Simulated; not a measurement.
Input file for the program:

Input:
```yaml
crystal:
  lattice:
    - [0.0, 2.0009082397, 2.0009082397]
    - [2.0009082397, 0.0, 2.0009082397]
    - [2.0009082397, 2.0009082397, 0.0]
  atoms:
    - { symbol: Ag, position: [0.0, 0.0, 0.0] }
kpoints:
  mp_grid: { grid: [17, 17, 17] }
  band_path:
    path:
      - [[0.0, 0.0, 0.0], [0.5, 0.0, 0.5], [0.625, 0.25, 0.625]]  # Γ-X-U
      - [[0.375, 0.375, 0.75], [0.0, 0.0, 0.0], [0.5, 0.5, 0.5], [0.5, 0.25, 0.75], [0.5, 0.0, 0.5]]  # K-Γ-L-W-X
    npoints: 18
basis: { xc_grid: 2 }
hamiltonian:
  xc: lda
  pseudopotentials: { kind: paw }
scf:
  n_extra_bands: 8
  convergence: { dr2_threshold: 0.0000000001 }
  occupations: { method: gaussian, width: 0.1 }
checkpoint: { write: metal.run }
output:
  forces: true
  stress: true
  eigenvalues: true
  cutoff_correction: 700 eV
  dos:
    e_range: [-15.0, 12.0]
    de: 0.05
    nscf_kmesh: { grid: [27, 27, 27] }
    projected: { site_lists: { cell: [Ag] } }
```

Output (shortened):

```
Pseudopotential: Ag, paw, valence charge 19
Functional definition: SPW92
Crystal: 1 atoms, lattice volume = 16.022 Å³
Basis set: ecut = 420 eV, 331 PW (Γ), exchange–correlation on 40×40×40 points (8 copies of the dense FFT grid, shifted against one another)
Bands: 18, of which v1, the nominal top of the filled ones, is band 10 counted from 1 (9 counted from 0)
Symmetry: 48 space group operations
Space group: Fm-3m (ITA 225), of the structure as read, at distance tolerance 2.5e-5 Å
k-points: 165 of 4913
SCF iter   1: F=—  HF=-7458.159541 eV  |F-HF|=—  |Δ(HF+E_count)|=         —  Δρ=1.34e-2  dr2=2.35e-2  ethr=1.77e-3  ⟨swp⟩=4.9  Hψ=14013  notcnv=0  defer=57
preconditioner: auto → none
SCF iter   2: F=—  HF=-7458.151454 eV  |F-HF|=—  |Δ(HF+E_count)|=   8.09e-3  Δρ=5.19e-3  dr2=3.19e-3  ethr=1.24e-4  ⟨swp⟩=1.2  Hψ=4332  notcnv=0  defer=129
SCF iter   3: F=—  HF=-7458.150424 eV  |F-HF|=—  |Δ(HF+E_count)|=   1.03e-3  Δρ=1.48e-3  dr2=1.42e-4  ethr=1.68e-5  ⟨swp⟩=2.1  Hψ=3158  notcnv=0  defer=129
SCF iter   4: F=—  HF=-7458.150405 eV  |F-HF|=—  |Δ(HF+E_count)|=   1.97e-5  Δρ=2.70e-4  dr2=5.61e-6  ethr=7.48e-7  ⟨swp⟩=2.0  Hψ=3812  notcnv=0  defer=129
SCF iter   5: F=—  HF=-7458.150409 eV  |F-HF|=—  |Δ(HF+E_count)|=   4.68e-6  Δρ=3.50e-5  dr2=5.42e-8  ethr=2.95e-8  ⟨swp⟩=2.3  Hψ=3919  notcnv=0  defer=129
SCF iter   6: F=—  HF=-7458.150404 eV  |F-HF|=—  |Δ(HF+E_count)|=   5.53e-6  Δρ=5.91e-6  dr2=2.04e-9  ethr=2.85e-10  ⟨swp⟩=2.9  Hψ=3949  notcnv=0  defer=129
SCF iter   7: F=-7458.150404 eV  HF=-7458.150404 eV  |F-HF|=4.18e-11  |Δ(HF+E_count)|=  1.50e-10  Δρ=6.79e-7  dr2=5.66e-11  ethr=1.00e-12  ⟨swp⟩=7.8  Hψ=12662  notcnv=0
SCF 1 converged in 7 iterations: F = -7458.150404 eV  dr2 = 5.66e-11
NSCF: frozen V_eff on 110 k-points
NSCF: frozen V_eff on 560 k-points
SCF converged after 7 iterations
Free energy (F): -7458.150404 eV
Harris-Foulkes:  -7458.150404 eV  (|F-HF|=4.18e-11)
Internal energy: -7458.148084 eV  (E = F + TS)
E sigma→0 (E₀):  -7458.149244 eV
Entropy (-TS):   -0.002319 eV (-2.319 meV/atom)
Estimated correction to a cutoff of 700 eV: -0.001087 eV
Fermi energy:    18.523422 eV
--- Per-component energies (eV) ---
  E_band       = -216.088718
  E_kinetic    = 528.298899
  E_local      = -2099.976444  (includes V_loc(G=0)·N_el)
  E_nonlocal   = 86.165786
  E_hartree    = 958.793734
  E_xc         = -184.321293
  E_vxc        = -235.443075  (∫ρ·V_xc dr)
  E_paw        = -3770.016076  (= ΣΔE_a)
  E_vpaw       = -412.721123  (= ΣTr[D̂ρ^β])
  E_aug_tail   = 0.000244  (compensation charges beyond the density's cutoff)
  E_ewald      = -2977.817742
  E_core_change = 0.724807  (= ΣΔE_core)
  E_smearing   = -0.002319  (= −TS)
  E_closure    = 0.000000  (closes the sum)
  Σ components = -7458.150404   (vs F -7458.150404, Δ=0.00e0)
  [band-id]    e_kinetic+e_local+e_nonlocal+2·e_hartree+e_vxc+e_vpaw+e_augmentation_tail = -216.088244   (vs E_band -216.088718, Δ=4.75e-4)
--- Forces (eV/Å), atoms counted from 1 ---
  atom   1  Ag     0.00000000     0.00000000     0.00000000
  max |Σ_I F_I| component: 0.0 eV/Å
--- Stress (GPa, compression-positive) ---
       -0.220908       0.000000       0.000000
        0.000000      -0.220908       0.000000
        0.000000       0.000000      -0.220908
  P = ⅓ Tr σ = -0.2209 GPa (-2.209 kbar)
--- Band table (eV; the first three rows and the last of 165) ---
  k-point 0: bands = ["-73.5093", "-36.9416", "-36.9416", "-36.9416", "10.0768", "13.4183", "13.4183", "13.4183", "14.5977", "14.5977", "34.4107", "38.2712", "38.2712", "38.2712", "43.6226", "44.7411", "44.7411", "44.7411"]
  k-point 1: bands = ["-73.5085", "-36.9488", "-36.9426", "-36.9426", "10.1913", "13.3890", "13.4522", "13.4522", "14.5840", "14.5840", "34.4630", "37.3985", "38.3459", "38.3459", "43.6966", "44.5505", "44.5505", "45.0040"]
  k-point 2: bands = ["-73.5062", "-36.9694", "-36.9457", "-36.9457", "10.5206", "13.3219", "13.5385", "13.5385", "14.5588", "14.5588", "34.3120", "35.8787", "38.5389", "38.5389", "42.6294", "43.9493", "43.9493", "46.9908"]
  k-point 164: bands = ["-73.4783", "-37.0894", "-37.0765", "-37.0220", "12.4145", "12.9435", "13.2353", "14.6034", "15.7020", "23.6729", "25.0129", "26.0076", "27.2810", "41.0357", "41.5554", "44.0642", "47.8057", "51.6574"]
```

Cost: very roughly 12 core-seconds on shared cores.

The cell keeps a stress of up to 0.2 GPa. The LDA relaxation kept the symmetry of its start. The run is not spin-polarised. Spin–orbit coupling is left out wherever it is not named.

Potentials: the later of the program's two PAW sets.

The program is a plane-wave DFT code.
